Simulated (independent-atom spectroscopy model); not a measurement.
## X-ray reflectivity of Sn / SrTiO₃

Calculated: specular X-ray reflectivity by Parratt recursion with Névot-Croce roughness and Henke factors; no beam divergence or background; θ is the grazing angle of incidence, not 2θ. Photon energy 17479.3 eV; layers from the top.

```csv
layer,density (g/cm³),thickness (nm),roughness of its top (nm)
Sn,7.16,4.32,0.17
SrTiO₃,5.12,substrate,0.33
```

(θ (°), log₁₀ R): (0.100, -0.02), (0.150, -0.38), (0.200, -1.10), (0.250, -1.55), (0.300, -1.94), (0.350, -2.33), (0.400, -2.72), (0.450, -3.09), (0.500, -3.34), (0.550, -3.44), (0.600, -3.47), (0.650, -3.53), (0.700, -3.62), (0.750, -3.76), (0.800, -3.95), (0.850, -4.16), (0.900, -4.37), (0.950, -4.51), (1.000, -4.57), (1.050, -4.58), (1.100, -4.60), (1.150, -4.64), (1.200, -4.73), (1.250, -4.85), (1.300, -5.00), (1.350, -5.15), (1.400, -5.26), (1.450, -5.33), (1.500, -5.36), (1.550, -5.38), (1.600, -5.41), (1.650, -5.48), (1.700, -5.57), (1.750, -5.67), (1.800, -5.78), (1.850, -5.88), (1.900, -5.95), (1.950, -6.00), (2.000, -6.03), (2.050, -6.08), (2.100, -6.13), (2.150, -6.20), (2.200, -6.29), (2.250, -6.37), (2.300, -6.45), (2.350, -6.52), (2.400, -6.58), (2.450, -6.63), (2.500, -6.69), (2.550, -6.74)

The reflectivity stays below one half from 0.15° on. Away from its ends the grid shows no minima deeper than 0.02 in log₁₀ R, and log₁₀ R is -6.7 at 2.55°.
